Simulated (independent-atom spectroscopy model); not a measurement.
SrCaNdSbO₆: microprobe k-ratios

Material: SrCaNdSbO₆, density 5.689 g/cm³ (from a DFT-relaxed cell). Simulated microprobe data: single-scattering Monte Carlo (8000 tracks, Dirac elastic cross sections, Joy-Luo stopping), k-ratios against notional pure-element standards, absorption on the way out, no fluorescence or Coster-Kronig feeding. H to Be give no line. Absorption of lines under 1 keV comes from tables that are poor there, so their k-ratios are uncertain by tens of per cent; lines near an edge of the matrix are ill-defined too.

Input settings:

```yaml
task: "epma"
elements: ["Sr", "Ca", "Nd", "Sb", "O"]
counts: [1, 1, 1, 1, 6]
density: 5.689   # g/cm^3
beam_energy: 20.0   # keV
take_off_angle: 40   # deg
```

Beam 20 keV at normal incidence, take-off angle 40°.

```
 line  mass share (%)  k-ratio  k / mass fraction  escaping fraction  mean depth (nm)
Sr Lα            17.9    0.114               0.64               0.47              500
Ca Kα             8.2   0.0815               1.00               0.83              460
Nd Lα            29.5    0.251               0.85               0.87              430
Sb Lα            24.9    0.217               0.87               0.82              460
 O Kα            19.6   0.0766               0.39               0.16              540
```

Run: 1.2 s of CPU time on 1 thread of Intel(R) Xeon(R) Processor @ 2.60GHz (shared host), peak memory 0.87 GiB. The time includes the standards where they had not yet been cached.
